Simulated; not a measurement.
**Question.** Each is relaxed and computed with LDA in a plane-wave PAW code. Which is the only one with a gap?
A. LaAs, rock salt
B. WC, rock salt
C. RbCl, rock salt
D. HfB, rock salt

**Answer.** C, RbCl, rock salt. RbCl: gap 4.85 eV (direct); HfB: metal; WC: metal; LaAs: metal. Not the usual ambient phase: WC, rock salt. Standing as an ambient phase not checked: HfB, rock salt; LaAs, rock salt. All cells were relaxed under the symmetry of their starts (and spin orders); stability against distortions was not tested throughout. Rows with no word on spin ran without spin polarisation. Spin–orbit coupling is left out wherever it is not named.

Potentials: the later of the program's two PAW sets.
